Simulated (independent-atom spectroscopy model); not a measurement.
**Data sheet for Mn₂Ga₅ from an independent-atom model**

Density 7.161 g/cm³ (from a cell in the Crystallography Open Database); formula mass 458 g/mol; mass fractions Mn 24.0 %, Ga 76.0 %.

**Photon attenuation.** Calculated by the mixture rule from the Elam, Ravel and Sieber tables (narrow beam).

```
hν (keV)  μ/ρ (cm²/g)  half-value layer (mm)  photo (%)  coherent (%)  incoherent (%)
    2.74        998.3               0.000970       99.6           0.4             0.0
    3.29        617.8                0.00157       99.4           0.6             0.0
   17.48        50.97                 0.0190       98.4           1.4             0.2
      30        11.45                 0.0845       96.0           3.0             1.0
      35        7.434                  0.130       94.7           3.6             1.7
      40        5.113                  0.189       93.3           4.2             2.5
      80       0.7981                   1.21       75.8           8.4            15.9
   140.5       0.2497                   3.88       43.7           9.7            46.6
     150       0.2256                   4.29       39.7           9.5            50.8
     200       0.1565                   6.19       24.0           8.0            68.1
```

**X-ray optical constants.** With n = 1 − δ + iβ, δ and β are computed by summing Henke factors over the formula unit; they are rough near edges. The attenuation length counts photoabsorption alone, and no critical angle is given where β exceeds 0.3 δ.

| hν (eV) | δ | β | attenuation length (μm) | critical angle (°) |
| --- | --- | --- | --- | --- |
| 86.1 | 3.168e-02 | 4.626e-02 | 0.0248 | – |
| 1730 | 4.236e-04 | 1.334e-04 | 0.427 | – |
| 1740 | 4.195e-04 | 1.307e-04 | 0.434 | – |
| 2984.3 | 1.492e-04 | 1.874e-05 | 1.76 | 0.990 |
| 6403.8 | 3.067e-05 | 1.110e-06 | 13.9 | 0.449 |
| 8047.8 | 1.977e-05 | 9.687e-07 | 12.7 | 0.360 |
| 8630 | 1.714e-05 | 7.484e-07 | 15.3 | 0.335 |
| 9251.7 | 1.480e-05 | 5.775e-07 | 18.5 | 0.312 |
| 12100 | 8.921e-06 | 8.002e-07 | 10.2 | 0.242 |
| 22162.9 | 2.736e-06 | 8.351e-08 | 53.3 | 0.134 |

The total electron density is 1.93 per Å³.

**X-ray fluorescence.** Simulated primary fluorescence of a thick homogeneous sample (Sherman equation, xraylib cascade cross sections); no secondary enhancement or detector response. Only a fixed set of main lines is modelled (Kα, Kβ; from Sc Lℓ, Lη, Lα, Lβ1-4,6,15, Lγ1-3; from Gd Mα and Mβ, which are rough), and Siegbahn partners within 80 eV are merged at their weighted mean. Lines under 1 keV or 0.3 % are left out.

Conditions: 17.479 keV photons, incidence 45°, take-off 45° from the surface.

```
energy (keV)  assignment  relative intensity  depth (μm)
       5.895    Mn Kα1,2                 8.3         5.5
       6.490    Mn Kβ1,3                 1.3         6.6
       9.243    Ga Kα1,2               100.0         7.7
      10.263    Ga Kβ1,3                16.5         9.1
```

The depth is the 1/e sampling depth of each line in this geometry.

**Photoelectron survey.** Simulated survey. Each area is atoms × Dirac-Hartree-Slater cross section × dipole angular factor (unpolarised light) × TPP-2M mean free path, with flat transmission and tabulated elemental binding energies, so there are no chemical shifts. The TPP-2M gap parameter is set to 0, which shortens the paths if the solid is an insulator. At this photon energy non-dipole terms are ignored and TPP-2M is extrapolated. Listed are full shells bound by more than 14 eV, with kinetic energy above 150 eV and area above 1 % of the strongest (a doublet is listed only if both partners pass the cuts on binding and kinetic energy, and then whole if its stronger partner passes 1 %); Auger lines and the 2s levels of N, O and F are left out, and shallow levels are bands in real solids.

Conditions: photon energy 5414.7 eV, 90° between source and analyser.

| binding energy (eV) | assignment | relative intensity |
| --- | --- | --- |
| 18.7 | Ga 3d | 1.4 |
| 47.2 | Mn 3p | 2.5 |
| 82.3 | Mn 3s | 3.8 |
| 100.0 | Ga 3p3/2 | 12.5 |
| 103.5 | Ga 3p1/2 | 6.7 |
| 159.5 | Ga 3s | 18.5 |
| 638.7 | Mn 2p3/2 | 12.1 |
| 649.9 | Mn 2p1/2 | 6.4 |
| 769.1 | Mn 2s | 23.8 |
| 1116.4 | Ga 2p3/2 | 85.2 |
| 1143.2 | Ga 2p1/2 | 45.6 |
| 1299.0 | Ga 2s | 100.0 |
